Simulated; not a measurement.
# Settings compared: LaAs

Input:

```yaml
crystal:
  lattice:
    - [0.0, 3.111106, 3.111106]
    - [3.111106, 0.0, 3.111106]
    - [3.111106, 3.111106, 0.0]
  atoms:
    - { symbol: La, position: [0.0, 0.0, 0.0] }
    - { symbol: As, position: [0.5, 0.5, 0.5] }
  symmetry: { tolerance: 0.0003 }
kpoints:
  mp_grid: { grid: [5, 5, 5], shift: [0, 0, 0] }
magnetization:
  spin_polarized: false
scf:
  occupations: { method: fermi_dirac }
hamiltonian:
  pseudopotentials: { kind: paw }
  xc: r2scan
basis:
  ecutwfc: 500
output:
  forces: true
  stress: true
  eigenvalues: true
  write_density: true
  write_potential: true
  elf: true
  volumetric_format: npy
```

Launch command:

```bash
dft run input.yaml --threads 1 --pin off --max-ram 2560MiB --backend cpu --events-out ev --progress --plain --runs-dir out
```

Origin of the cell: a known structure type with other elements, at an estimated volume, so it need not be a known compound.

The smearing width isn't typed, so it takes its default of 0.1 eV.

Output of this run (shortened):

```
Pseudopotentials: kind: paw
Pseudopotential: La, paw, valence charge 11, recommended cutoff 500 eV (meta_gga), La.paw
Pseudopotential: As, paw, valence charge 15, recommended cutoff 500 eV (meta_gga), As.paw
Functional definition: r2SCAN
  exchange = r2scan_x(k0 = k0, k1 = k1, a1 = a1)
  correlation = r2scan_c
Crystal: 2 atoms, lattice volume = 60.225 Å³
Basis set: ecut = 500 eV, 1471 PW (Γ), exchange–correlation on 144×144×144 points (64 copies of the dense FFT grid, shifted against one another)
Bands: 17, of which v1, the nominal top of the filled ones, is band 13 counted from 1 (12 counted from 0)
Symmetry: 48 space group operations
Space group: Fm-3m (ITA 225), of the structure as read, at distance tolerance 1.2e-3 Å
[… 7 lines left out …]
Initial density: superposition of atomic densities (neutral atoms: chi_scale 0, normalization atom), corrected by the library's trained network
Functional: x = r2scan, c = r2scan; τ floored in thin density (d = 2e-4 eV/Å³)
SCF iter   1: F=—  HF=-11132.913034 eV  Δρ=9.49e-3  dr2=1.26e-1  dr2_τ=6.42e-3
SCF iter   2: F=—  HF=-11132.924030 eV  Δρ=3.82e-3  dr2=1.64e-2  dr2_τ=1.88e-3
SCF iter   3: F=—  HF=-11132.918938 eV  Δρ=1.34e-3  dr2=7.43e-4  dr2_τ=2.55e-5
SCF iter   4: F=—  HF=-11132.919247 eV  Δρ=2.70e-4  dr2=6.23e-5  dr2_τ=2.06e-6
SCF iter   5: F=—  HF=-11132.919234 eV  Δρ=6.88e-5  dr2=5.09e-6  dr2_τ=3.77e-8
SCF iter   6: F=-11132.919233 eV  HF=-11132.919233 eV  Δρ=6.73e-6  dr2=7.92e-9  dr2_τ=2.84e-9
SCF 1 converged in 6 iterations: F = -11132.919233 eV  dr2 = 7.92e-9
SCF converged after 6 iterations
Free energy (F): -11132.919233 eV
Harris-Foulkes:  -11132.919233 eV  (|F-HF|=1.50e-8)
Internal energy: -11132.908813 eV  (E = F + TS)
E sigma→0 (E₀):  -11132.914023 eV
Entropy (-TS):   -0.010420 eV (-5.210 meV/atom)
Fermi energy:    9.625711 eV
--- Per-component energies (eV) ---
  E_band       = -292.063955
  E_kinetic    = 294.286141
  E_local      = -2276.720070  (includes V_loc(G=0)·N_el)
  E_nonlocal   = -575.988702
  E_hartree    = 1171.125607
  E_xc         = -206.884878
  E_vxc        = -244.908742  (∫ρ·V_xc dr)
  E_paw        = -7285.619682  (= ΣΔE_a)
  E_vpaw       = 156.725706  (= ΣTr[D̂ρ^β])
  E_aug_tail   = -0.000006  (compensation charges beyond the density's cutoff)
  E_vtau       = 12.291882  (kinetic-family band-sum trace: ∫τ·v_τ [+ j·A + Jᵃ·Aᵃ] dr)
  E_ewald      = -2251.718326
  E_core_change = -1.388895  (= ΣΔE_core)
  E_smearing   = -0.010420  (= −TS)
  Σ components = -11132.919233   (vs F -11132.919233, Δ=0.00e0)
--- Forces (eV/Å), atoms counted from 1 ---
  atom   1  La    -0.000000     0.000000     0.000000
  atom   2  As     0.000000    -0.000000    -0.000000
  max |Σ_I F_I| component: 0.0 eV/Å
--- Stress (GPa, compression-positive) ---
       -0.595204      -0.000000      -0.000000
       -0.000000      -0.595204       0.000000
       -0.000000       0.000000      -0.595204
  P = ⅓ Tr σ = -0.5952 GPa (-5.952 kbar)
```

The same input was run again with these changes:

1. `hamiltonian.hubbard` default → { sites: [{ species: La, l: f, u_eff: 5.0 }], double_counting: fll }
2. `hamiltonian.hubbard` default → { sites: [{ species: La, l: f, u_eff: 5.0 }], double_counting: fll }
3. `hamiltonian.hubbard` default → { sites: [{ species: La, l: f, u_eff: 1.0 }], double_counting: fll }
4. `kpoints.mp_grid.shift` [0, 0, 0] → [0.5, 0.5, 0.5]

```json
{"run": "base", "end": "converged", "SCF iterations": "6", "P (GPa)": "-0.60", "max force component (eV/Å)": "0.000", "gap on mesh (eV)": "–", "moment (μB)": "–", "ΔE(σ→0) (meV/atom)": "0"}
{"run": "1", "end": "converged", "SCF iterations": "7", "P (GPa)": "-0.10", "max force component (eV/Å)": "0.000", "gap on mesh (eV)": "none", "moment (μB)": "–", "ΔE(σ→0) (meV/atom)": "–"}
{"run": "2", "end": "converged", "SCF iterations": "7", "P (GPa)": "-0.10", "max force component (eV/Å)": "0.000", "gap on mesh (eV)": "none", "moment (μB)": "–", "ΔE(σ→0) (meV/atom)": "–"}
{"run": "3", "end": "converged", "SCF iterations": "7", "P (GPa)": "-0.52", "max force component (eV/Å)": "0.000", "gap on mesh (eV)": "–", "moment (μB)": "–", "ΔE(σ→0) (meV/atom)": "–"}
{"run": "4", "end": "converged", "SCF iterations": "6", "P (GPa)": "-0.69", "max force component (eV/Å)": "0.000", "gap on mesh (eV)": "0.83", "moment (μB)": "–", "ΔE(σ→0) (meV/atom)": "-8.96"}
```

Energies are compared only where functional, datasets, charge and starting cell are the same.

Caveats of the base run: no spin-orbit coupling, though heavy elements are present; the k mesh is coarse if the cell is a metal.

Run 4: the k mesh keeps only part of the crystal's symmetry.

The base run ran for 3.8 s on 1 thread of Intel(R) Xeon(R) Platinum 8259CL CPU @ 2.50GHz (Skylake/Cascade Lake), on a shared host, peak memory 0.57 GiB, from the program's own first density.
